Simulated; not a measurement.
LuPt, a cell with some sites substituted

```yaml
crystal:
  lattice:
    - [3.45318, 0.09266, -0.02772]
    - [0.09266, 3.48551, 0.08640]
    - [-0.02772, 0.08640, 3.45440]
  atoms:
    - { symbol: Lu, position: [0.98854, 0.97811, 0.98457] }
    - { symbol: Pt, position: [0.50694, 0.50848, 0.49373] }
```

Level: PBE, no spin polarisation; 420 eV; 5×5×5 (shifted by 0, 0.5, 0 steps) mesh; fermi-dirac occupations (width 0.1 eV); the program, fixed geometry.

Task: Is it stable against the elements?

Result: -1.17 eV an atom against the elements' usual phases (free molecules for gases, crystals otherwise, with no correction for O₂ or N₂), so it is bound against them; other compounds may still compete. Relaxing would lower it.

Task: What does the stress say?

Result: The pressure is -1.7 GPa (compression positive), so with the atoms held at these fractions the cell would first shrink. The principal stresses -4.6, -2.2, 1.8 GPa differ, so its shape would change too.

Task: What happens at the Fermi level?

Result: It is a metal, with about 1.8 states/eV a cell as the mean within 0.25 eV of the Fermi level, mostly Lu d (47 %), Pt d (25 %) and Lu s (13 %).

Task: Give the Bader charges.

Result: Bader charges in e: Lu +1.62, Pt -1.62. In the mean Lu gives up most and Pt takes most.

Task: Which atom feels the largest force, and which way?

Result: The largest is on Lu1 (and as large on other atoms): 0.25 eV/Å, components (0.11, 0.22, 0.04). It makes 97° with the line to a nearest neighbour, Pt2 at 2.88 Å.

Origin: a cell with some sites substituted, so it need not be a known compound. Caveats: the k mesh is coarse if the cell is a metal.

The run behind this (2 atoms in its input) took 7.2 s on 2 threads (processor not recorded). The program was a development build.
